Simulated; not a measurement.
TiAs (CsCl type, Pm-3m) at seven volumes, plane-wave PAW PBEsol, scaled uniformly. One row is withheld.

| V (Å³/atom) | P (GPa) |
|---|---|
| 14.253 | 15.11 |
| 14.722 | ? |
| 15.192 | 4.32 |
| 15.662 | 0.00 |
| 16.132 | -3.73 |
| 16.602 | -6.92 |
| 17.072 | -9.64 |

Fit the shown pressures and predict the withheld one.

P = (3/2)B₀(x^(7/2) − x^(5/2))[1 + (3/4)(B′ − 4)(x − 1)] with x = (V₀/V)^(2/3). Least squares on the six rows gives V₀ = 15.662 Å³/atom, B₀ = 133 GPa, B′ = 3.98. At V = 14.722, x = 1.0421 and P = 9.31 GPa. The run itself gave 9.26 GPa.

The cell is a constructed one: a structure type filled with these elements; neither database checked (COD, Materials Project) lists it. COD files the formula under space group No. 194, so this cell is another polymorph or a model. Whether it is the stable phase at ambient conditions was not checked. Symmetry was held in the PBEsol relaxation. At this level the phase is mechanically unstable. The run is not spin-polarised.

Potentials: the earlier of the program's two PAW sets. The files were generated under PBE; for other functionals the program regenerates the frozen cores, and for LDA and PBEsol the local potential too.
